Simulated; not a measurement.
Values for one crystal, relaxed and computed with PBEsol in a plane-wave PAW code; other levels are named.

| Property | Result |
|---|---|
| Volume per atom | 26.24 Å³ |
| Electronic character | metallic (no gap) |
| Bulk modulus (Birch–Murnaghan fit) | 55.9 GPa |
| Density of states at the Fermi level | 0.50 states/eV per atom (mean over ±0.08 eV) |
| Gap with spin–orbit coupling | none (metallic) |
| Highest zone-centre frequency | 92 cm⁻¹ |
| Zone-centre stability | no imaginary mode at Γ |

Problem. Which of these materials gives this?
A) Ti, hcp (Mg type)
B) Sn, hcp (Mg type)
C) Mg, hcp (Mg type)
D) Hf, hcp (Mg type)

Solution. B, Sn, hcp (Mg type)

Space group P6_3/mmc (hcp (Mg type)). The start of the workflow was typed in or built on a structure type; neither database checked (COD, Materials Project) lists it. It is not the phase usual at ambient conditions (space group No. 141). The cell was relaxed with PBEsol under the symmetry of its start. As this level gives no gap, phonon frequencies hold no LO–TO term and depend on the k-mesh and smearing (Fermi–Dirac, 0.1 eV here). On the denser mesh and wider smearing of the elastic run this cell carries a stress of 0.8 GPa. Scalar-relativistic: spin–orbit coupling is off unless named, which matters more the heavier the elements.

Potentials: the earlier of the program's two PAW sets. The files were generated under PBE; for other functionals the program regenerates the frozen cores, and for LDA and PBEsol the local potential too.
